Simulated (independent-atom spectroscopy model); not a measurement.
# WO₃: calculated X-ray and electron spectroscopy data

Density 7.16 g/cm³ (nominal value); formula mass 232 g/mol; mass fractions W 79.3 %, O 20.7 %.

**Photoelectron survey.** Simulated survey. Each area is atoms × Dirac-Hartree-Slater cross section × dipole angular factor (unpolarised light) × TPP-2M mean free path, with flat transmission and tabulated elemental binding energies, so there are no chemical shifts. The TPP-2M gap parameter is 2.7 eV. At this photon energy non-dipole terms are ignored and TPP-2M is extrapolated. Listed are full shells bound by more than 14 eV, with kinetic energy above 150 eV and area above 1 % of the strongest (a doublet is listed only if both partners pass the cuts on binding and kinetic energy, and then whole if its stronger partner passes 1 %); Auger lines and the 2s levels of N, O and F are left out, and shallow levels are bands in real solids.

Conditions: photon energy 2984.3 eV, 90° between source and analyser.

```
binding energy (eV)  assignment  relative intensity
               31.4     W 4f7/2                 7.2
               33.6     W 4f5/2                 5.7
               36.8     W 5p3/2                 4.0
               45.3     W 5p1/2                 2.1
               75.6        W 5s                 2.1
              243.5     W 4d5/2                30.8
              255.9     W 4d3/2                22.2
              423.6     W 4p3/2                24.2
              490.4     W 4p1/2                11.5
              532.0        O 1s                18.5
              594.1        W 4s                 9.4
             1809.0     W 3d5/2               100.0
             1872.0     W 3d3/2                67.7
             2281.0     W 3p3/2                34.3
             2575.0     W 3p1/2                 9.9
             2820.0        W 3s                 4.7
```

**Electron-excited X-ray lines.** Calculated thin-foil intensities (RBEB ionisation, xraylib yields and rates) for an ideal detector. Only a fixed set of main lines is modelled (Kα, Kβ; from Sc Lℓ, Lη, Lα, Lβ1-4,6,15, Lγ1-3; from Gd Mα and Mβ, which are rough), and Siegbahn partners within 80 eV are merged at their weighted mean. Lines under 0.5 % are left out.

Conditions: 60 keV beam, spectrum up to 40 keV.

Peaks as energy (keV) (assignment, relative intensity): 0.525 (O Kα1,2, 100.0), 1.773 (W Mα1,2, 98.4), 1.834 (W Mβ, 31.0), 7.387 (W Lℓ, 2.0), 8.391 (W Lα1,2, 42.8), 9.525 (W Lβ4, 2.7), 9.672 (W Lβ1, 18.4), 9.819 (W Lβ3, 3.4), 9.960 (W Lβ2,15, 7.6), 11.285 (W Lγ1, 3.4), 11.646 (W Lγ2,3, 1.6).

**Core-loss edges.** Calculated core-loss signals from Born partial cross sections, each subshell integrated from its own tabulated edge; fine structure, white lines and giant resonances are missing. Listed are K, p, d and f edges from 35 to 3200 eV; where a pair is split by more than 0.35 of the window only the lower edge is given, and overlap of windows is ignored.

Conditions: 300 keV beam, collection semi-angle 10 mrad, window 200 eV.

```csv
edge (eV),assignment,relative intensity,cross section (b)
37,"W O2,3",100.0,122000
244,"W N4,5",4.9,5940
424,"W N2,3",1.6,1890
532,O K,5.0,2010
1809,"W M4,5",0.61,745
2281,W M3,0.065,79.5
```

**Photon attenuation.** Calculated by the mixture rule from the Elam, Ravel and Sieber tables (narrow beam).

| hν (keV) | μ/ρ (cm²/g) | half-value layer (mm) | photo (%) | coherent (%) | incoherent (%) |
| --- | --- | --- | --- | --- | --- |
| 2.97 | 1590 | 0.000609 | 99.5 | 0.5 | 0.0 |
| 10 | 78.08 | 0.0124 | 95.3 | 4.6 | 0.1 |
| 17.48 | 74.19 | 0.0130 | 97.3 | 2.6 | 0.1 |
| 18.9 | 60.56 | 0.0160 | 97.0 | 2.9 | 0.1 |
| 20 | 52.30 | 0.0185 | 96.7 | 3.1 | 0.2 |
| 40 | 8.513 | 0.114 | 91.3 | 7.5 | 1.3 |
| 51.4 | 4.434 | 0.218 | 87.8 | 9.7 | 2.5 |
| 100 | 3.550 | 0.273 | 92.8 | 4.1 | 3.1 |
| 200 | 0.6477 | 1.49 | 78.3 | 6.5 | 15.1 |
| 300 | 0.2789 | 3.47 | 61.6 | 7.2 | 31.2 |
